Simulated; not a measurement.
**Bi-209 NMR of the central transition in Bi2Te3 at a changed volume**

Cell: a structure deposited in the COD, relaxed with PBE at fixed cell and then changed (volume scaled by 0.98, ions relaxed).

```
Bi Te
1.0
     2.17828    1.25763   10.09744
    -2.17828    1.25763   10.09744
     0.00000   -2.51526   10.09744
Bi Te
2 3
Direct
  0.40032 0.40032 0.40032
  0.59968 0.59968 0.59968
  0.00000 0.00000 0.00000
  0.20882 0.20882 0.20882
  0.79118 0.79118 0.79118
```

Atoms are numbered from 1 in the order listed; like atoms form one site, named after its first atom.

Level of theory: DFT, PBE, plane waves and PAW, scalar-relativistic, 420 eV cutoff, Γ-centred 12×12×12 k-points, Fermi–Dirac smearing 0.02 eV.

Bi-209 has I = 9/2 and Q = -516.0 mb (Pyykkö 2018); at 16.4 T its Larmor frequency is ν₀ = 114.2 MHz (from the bare nuclear moment; shielding lowers the observed one by a per cent or two). Only the quadrupole interaction is simulated: positions count from each site's isotropic chemical shift, and J coupling is left out, as are shift anisotropy and dipolar coupling, which fast spinning averages.

(1) Simulate the second-order pattern (fast magic-angle spinning, Gaussian broadening 2 kHz) of site Bi (6 Te at 3.06–3.23 Å).

## Answers

(1) The calculation gives C_Q = -42.7 MHz and η = 0.00, so ν_Q = 1.78 MHz and the centre of gravity lies at -194 ppm (-22.2 kHz).

| offset (kHz) | height |
| --- | --- |
| -57.36 | 0 |
| -55.09 | 4 |
| -52.83 | 6 |
| -50.57 | 6 |
| -48.30 | 6 |
| -46.04 | 6 |
| -43.78 | 7 |
| -41.51 | 7 |
| -39.25 | 7 |
| -36.99 | 11 |
| -34.73 | 75 |
| -32.46 | 74 |
| -30.20 | 53 |
| -27.94 | 46 |
| -25.67 | 44 |
| -23.41 | 43 |
| -21.15 | 43 |
| -18.88 | 44 |
| -16.62 | 47 |
| -14.36 | 53 |
| -12.09 | 64 |
| -9.83 | 100 |
| -7.57 | 82 |
| -5.31 | 2 |

An axis of threefold or higher order runs through Bi, so V_zz lies along it and η is zero.

Spin–orbit coupling is left out, which by the program's warning shifts gradients at and beside heavy atoms such as Bi by some per cent, and by up to a factor of two. Newer work puts Q(²⁰⁹Bi) near −420 mb, which would lower these couplings by about a fifth. With a gap of 0.3 eV on this mesh, the gradients can still move by some per cent as the k-mesh gets denser.

The relaxation (3 steps) took 3.9 min of wall time (3.9 min of CPU time) and 1.4 GiB at its peak, on 1 thread of Intel Xeon Platinum 8259CL CPU @ 2.50GHz (Skylake/Cascade Lake) (x86_64; 16 cores open to the job, memory cap 3.0 GiB, no GPU), a shared host with a load of 0.5 a core.
